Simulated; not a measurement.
LiCrS2:
```cif
data_CrLiS2
_chemical_formula_sum 'Li1 Cr1 S2'
_space_group_name_H-M_alt 'P 1'
_space_group_IT_number 1
_cell_length_a 3.49639
_cell_length_b 3.49639
_cell_length_c 5.99185
_cell_angle_alpha 90.000
_cell_angle_beta 90.000
_cell_angle_gamma 120.000
loop_
_space_group_symop_operation_xyz
  'x, y, z'
loop_
_atom_site_label
_atom_site_type_symbol
_atom_site_fract_x
_atom_site_fract_y
_atom_site_fract_z
_atom_site_occupancy
Li1 Li 0.00000 0.00000 0.50000 1
Cr1 Cr 0.00000 0.00000 0.00000 1
S1 S 0.66667 0.33333 0.77713 1
S2 S 0.33333 0.66667 0.22287 1
```
The run started spin-polarised and ended ferromagnetic.

This is the r²SCAN-relaxed structure.

Q: All from r²SCAN in a plane-wave PAW code, unless another level is named. Predict the hole effective mass.

A: 0.87, 3.9, 24 mₑ (principal values).

Q: Next, the weight of the valence-edge state by species (Voronoi cells)?

A: S 50 %, Cr 47 %, Li 3 %.

Q: What about the weight of the conduction-edge state by species (Voronoi cells)?

A: Cr 66 %, S 26 %, Li 8 %.

Space group P-3m1. The first step of the workflow began from a Materials Project structure, measured or hypothetical; the Crystallography Open Database files this formula in space group No. 164, but the cells were not matched. Its standing as an ambient phase is unchecked. The cell was relaxed with r²SCAN under the symmetry of its start; its stability against distortions is not shown here. The final state is ferromagnetic, chosen from 5 collinear starts compared on coarse meshes (ties went to the first, and starts can fall back to one state), not a proven ground state: an order with antiparallel Cr layers was nearly tied with it and marginally lower. Other orbital occupations within this spin state were not tried. No Hubbard U is applied.

Potentials: the later of the program's two PAW sets.

Edges and masses are those of Kohn–Sham bands, whose gap is no quasiparticle gap.
